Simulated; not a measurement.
Ti$_{2}$AlN:
```
CELL_PARAMETERS angstrom
      2.99548     0.00000     0.00000
     -1.49774     2.59416     0.00000
      0.00000     0.00000    13.63036
ATOMIC_POSITIONS crystal
  Ti 0.33333 0.66667 0.08520
  Ti 0.66667 0.33333 0.91480
  Ti 0.66667 0.33333 0.58520
  Ti 0.33333 0.66667 0.41480
  Al 0.33333 0.66667 0.75000
  Al 0.66667 0.33333 0.25000
  N  0.00000 0.00000 0.00000
  N  0.00000 0.00000 0.50000
```

Relaxed with PBE. Special points in fractions of this cell's reciprocal vectors: Γ (0.000, 0.000, 0.000); M (0.500, 0.000, 0.000); K (0.333, 0.333, 0.000); A (0.000, 0.000, 0.500); L (0.500, 0.000, 0.500); H (0.333, 0.333, 0.500).

List the band energies nearest the Fermi level at these points for PBE in a plane-wave PAW code.

In eV from the Fermi level; about four levels below and three above (degenerate sets whole), none deeper than 8.9 eV; points with the same levels are listed once.

```tsv
k	below	above
Γ	-4.36 -4.36 -4.36 -4.36 -3.21 -2.09 -0.52	0.02 0.43 0.43
M	-1.95 -1.89 -1.20 -1.17	1.18 1.49 1.59
K	-1.58 -1.58 -1.24 -1.24 -0.67	0.23 1.25 1.25
A	-2.69 -2.69 -0.19 -0.19	0.43 0.43 0.43 0.43
L	-1.91 -1.91 -1.18 -1.18	1.35 1.35 1.68 1.68
H	-1.17 -1.17 -0.24 -0.24	1.07 1.07 1.94 1.94
```

Space group P6_3/mmc. The first step of the workflow began from a Materials Project structure, measured or hypothetical; the Crystallography Open Database copy checked does not list it. Whether it is the stable phase at ambient conditions was not checked. Symmetry was held in the PBE relaxation; whether a distortion lowers the energy is not shown. No spin polarisation was allowed.

Potentials: the later of the program's two PAW sets.
